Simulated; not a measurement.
TaS₂:
```yaml
crystal:
  lattice:
    - [1.64993, 0.95259, 5.95815]
    - [-1.64993, 0.95259, 5.95815]
    - [0.00000, -1.90518, 5.95815]
  atoms:
    - { symbol: Ta, position: [0.16666, 0.16666, 0.16666] }
    - { symbol: S, position: [0.58785, 0.58785, 0.58785] }
    - { symbol: S, position: [0.41249, 0.41249, 0.41249] }
```

Relaxed with PBE+D3(BJ). Special points in fractions of this cell's reciprocal vectors: Γ (0.000, 0.000, 0.000); T (0.500, 0.500, 0.500); H2 (0.816, 0.184, 0.500); H0 (0.500, -0.184, 0.184); L (0.500, 0.000, 0.000); S0 (0.342, -0.342, 0.000); S2 (0.658, 0.000, 0.342); F (0.500, 0.000, 0.500).

Task: List the band energies nearest the Fermi level at these points for the unnamed program at the PBE+D3(BJ) with spin–orbit coupling level (PAW).

Result: In eV from the Fermi level; about four levels below and three above (degenerate sets whole), none deeper than 8.9 eV; points with the same levels are listed once.

```json
[
 {"k": "Γ", "below": "-1.26 -1.26 -0.13 -0.13", "above": "0.58 0.58 3.14 3.14"},
 {"k": "T", "below": "-1.32 -1.32 -1.17 -1.17", "above": "1.65 1.65 3.09 3.09"},
 {"k": "H2", "below": "-2.95 -2.89 -1.81 -1.75", "above": "0.51 0.84 2.50"},
 {"k": "L", "below": "-1.09 -1.09 -0.33 -0.33", "above": "3.70 3.70 4.06 4.06"},
 {"k": "S0", "below": "-2.91 -2.74 -1.85 -1.83", "above": "0.54 0.87 2.47"},
 {"k": "F", "below": "-1.43 -1.43 -0.28 -0.28", "above": "3.62 3.62 4.05 4.05"}
]
```

Space group R3m. The workflow started from a Materials Project entry (that database holds measured and hypothetical structures alike); the Crystallography Open Database copy checked does not list it. It is the 3R stacking of TaS₂, one of several polytypes beside 2H and 1T. The PBE+D3(BJ) relaxation kept the symmetry of its start; of distortions, only those at the zone centre were tested. The run is not spin-polarised. With an odd number of electrons in the cell and no spin polarisation, the count alone makes it a metal.

Potentials: the later of the program's two PAW sets.
